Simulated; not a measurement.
BiCuP2S6:
```xyz
10
Lattice="6.2603 0.0000 0.0000 -3.1302 5.4216 0.0000 0.0000 0.0000 33.0000" Properties=species:S:1:pos:R:3 pbc="T T F"
P      0.0000     0.0000    17.5857
S      5.2444     1.6635    18.2251
S      1.9485     0.0480    18.2251
S      2.1975     3.7101    18.2251
Cu     0.0000     3.6144    17.8669
Bi     3.1302     1.8072    16.2250
P      0.0000     0.0000    15.3298
S     -1.9824     3.8592    14.7749
S      1.2032     5.2088    14.7749
S      0.7792     1.7752    14.7749
```
The layer is periodic in x and y and isolated along z.

In-plane strain on the r²SCAN+D4-relaxed layer, atoms relaxed; r²SCAN+D4 (plane waves, PAW). Band edges on the k-mesh, from the lower in energy of the polar layer's two vacuum levels. Equal strain along x and y keeps the threefold symmetry, strain along one axis breaks it. All cells stay one unit cell in size, so buckling over longer lengths is not allowed; words on stability below refer to the unstrained layer.

```json
[
 {"strain x / y (%)": "-4 / -4", "ΔE (meV/atom)": "28.9", "tension xx (N/m)": "-3.81", "tension yy (N/m)": "-3.81", "thickness (Å)": "3.55", "VBM (eV)": "-5.90", "CBM (eV)": "-3.54"},
 {"strain x / y (%)": "-2 / -2", "ΔE (meV/atom)": "[?]", "tension xx (N/m)": "[?]", "tension yy (N/m)": "[?]", "thickness (Å)": "[?]", "VBM (eV)": "[?]", "CBM (eV)": "[?]"},
 {"strain x / y (%)": "-1 / 0", "ΔE (meV/atom)": "0.5", "tension xx (N/m)": "-0.53", "tension yy (N/m)": "-0.23", "thickness (Å)": "3.48", "VBM (eV)": "-6.04", "CBM (eV)": "-3.68"},
 {"strain x / y (%)": "0 / -1", "ΔE (meV/atom)": "0.5", "tension xx (N/m)": "-0.24", "tension yy (N/m)": "-0.52", "thickness (Å)": "3.48", "VBM (eV)": "-6.04", "CBM (eV)": "-3.67"},
 {"strain x / y (%)": "0 / 0", "ΔE (meV/atom)": "0.0", "tension xx (N/m)": "0.00", "tension yy (N/m)": "0.00", "thickness (Å)": "3.45", "VBM (eV)": "-6.06", "CBM (eV)": "-3.70"},
 {"strain x / y (%)": "0 / 1", "ΔE (meV/atom)": "0.5", "tension xx (N/m)": "0.21", "tension yy (N/m)": "0.48", "thickness (Å)": "3.46", "VBM (eV)": "-6.08", "CBM (eV)": "-3.72"},
 {"strain x / y (%)": "1 / 0", "ΔE (meV/atom)": "0.5", "tension xx (N/m)": "0.48", "tension yy (N/m)": "0.22", "thickness (Å)": "3.47", "VBM (eV)": "-6.08", "CBM (eV)": "-3.72"},
 {"strain x / y (%)": "2 / 2", "ΔE (meV/atom)": "[?]", "tension xx (N/m)": "[?]", "tension yy (N/m)": "[?]", "thickness (Å)": "[?]", "VBM (eV)": "[?]", "CBM (eV)": "[?]"},
 {"strain x / y (%)": "4 / 4", "ΔE (meV/atom)": "20.8", "tension xx (N/m)": "2.18", "tension yy (N/m)": "2.18", "thickness (Å)": "3.40", "VBM (eV)": "-6.20", "CBM (eV)": "-3.91"}
]
```

Task: Complete the blanks.

Result: 
- 2 / 2, ΔE (meV/atom): 5.6
- 2 / 2, tension xx (N/m): 1.25
- 2 / 2, tension yy (N/m): 1.25
- 2 / 2, thickness (Å): 3.42
- 2 / 2, VBM (eV): -6.14
- 2 / 2, CBM (eV): -3.80
- -2 / -2, ΔE (meV/atom): 6.7
- -2 / -2, tension xx (N/m): -1.68
- -2 / -2, tension yy (N/m): -1.68
- -2 / -2, thickness (Å): 3.49
- -2 / -2, VBM (eV): -5.99
- -2 / -2, CBM (eV): -3.61

Space group P3 (polar CuInP2S6-type). The layer was typed in or built on a layer type; whether it exists free-standing was not checked. The r²SCAN+D4 relaxation kept the symmetry of its start; its stability against distortions is not shown here. No spin polarisation was allowed. Scalar-relativistic: spin–orbit coupling is off unless named, which matters more the heavier the elements.

Potentials: the later of the program's two PAW sets.

Edges and masses are those of Kohn–Sham bands, whose gap is no quasiparticle gap.
